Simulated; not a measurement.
## ThP (zincblende structure)

The computed numbers are results of LDA, scalar-relativistic (no spin polarisation) in a plane-wave PAW code at 420 eV, 8×8×8 k-mesh, Gaussian smearing of 0.05 eV. The datasets are the program's generated set soft_2.

```
CELL_PARAMETERS angstrom
0.00000 3.16964 3.16964
3.16964 0.00000 3.16964
3.16964 3.16964 0.00000
ATOMIC_POSITIONS crystal
Th 0.00000 0.00000 0.00000
P 0.25000 0.25000 0.25000
```

The start was a prototype's sites filled with these elements. The Crystallography Open Database lists the compound in space group Fm-3m (rock salt), so this is a trial structure.

The cell is relaxed to zero pressure at this level.

The cell has space group F-43m (read at 0.01 Å). In it the stress is 0.00, 0.00, 0.00, 0.00, 0.00, 0.00 GPa and the largest force component 0.000 eV/Å. Each change below starts from this cell, without further relaxation. Stress is in GPa, positive in compression, in the order xx, yy, zz, yz, xz, xy; energies are counted from the cell above and are free energies with the smearing's entropy, which match forces and stress in a metal.

Task: What happens when atom 2 (P) is moved by 0.05 Å along y?

Result: The energy changes by 9.2 meV per cell, and the force on it along the shift is -0.372 eV/Å (−F/u = 7.45 eV/Å²). Stress: 0.07, 0.03, 0.07, 0.00, -1.48, 0.00.
```
atom  Fx (eV/Å)      Fy     Fz
 Th1      0.000   0.372  0.000
  P2      0.000  -0.372  0.000
```
In a harmonic crystal the energy would rise by −½F·u = ½ × 7.45 × 0.05² eV = 9.3 meV, which matches.

Task: What stress follows from an engineering strain of -1 % in zz, atoms carried along?

Result: 0.72, 0.72, 0.86, 0.00, 0.00, 0.00 GPa; the energy changes by 1.7 meV per cell.
The change of the stress over the strain gives a clamped-atom stiffness of about 86 GPa for this component, a secant value that lies under the elastic constant in tension and over it in compression, by several per cent for each per cent of strain.
In a harmonic crystal the energy would rise by V(½Cε² − σ₀ε), with σ₀ the stress of the unstrained cell, = 1.7 meV, which matches.

These numbers lack spin–orbit coupling. The cell is a metal with an odd number of electrons, and spin polarisation wasn't tried.

Cost: 3 timed runs behind this (LDA single point; inputs of 2 atoms) took 2.8 to 8.3 s of wall time each, on 4 threads of Arm Neoverse N1. Launch command: `dft run input.yaml --threads 4 --pin off --max-ram 4096MiB --backend cpu --events-out ev --progress --plain --runs-dir out`. The hosts were shared, and the program was a development build.
